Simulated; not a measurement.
GeO2 (rutile), relaxed and computed with several functionals (plane waves, PAW).

| functional | a (Å) | c (Å) | V (Å³/atom) | gap (eV) | ΔH_f (eV/atom) | B₀ by P(V) fit (GPa) | electron conductivity mass (mₑ) |
|---|---|---|---|---|---|---|---|
| PBE | 4.488 | 2.905 | 9.75 | 1.22 | -1.56 | 188 | 0.21 |
| PBEsol | 4.428 | 2.884 | 9.43 | 1.56 | -1.70 | 217 | 0.23 |
| r²SCAN | 4.412 | 2.871 | 9.32 | 2.49 | -1.78 | 239 | 0.26 |

All cells were relaxed under the symmetry of their starts (and spin orders); stability against distortions was not tested throughout. Scalar-relativistic: spin–orbit coupling is off unless named, which matters more the heavier the elements.

Potentials: the earlier of the program's two PAW sets. The files were generated under PBE; for other functionals the program regenerates the frozen cores, and for LDA and PBEsol the local potential too.

The program is a plane-wave DFT code.

Formation energies count from the lowest solids of the elements computed at the same level, not from gases.
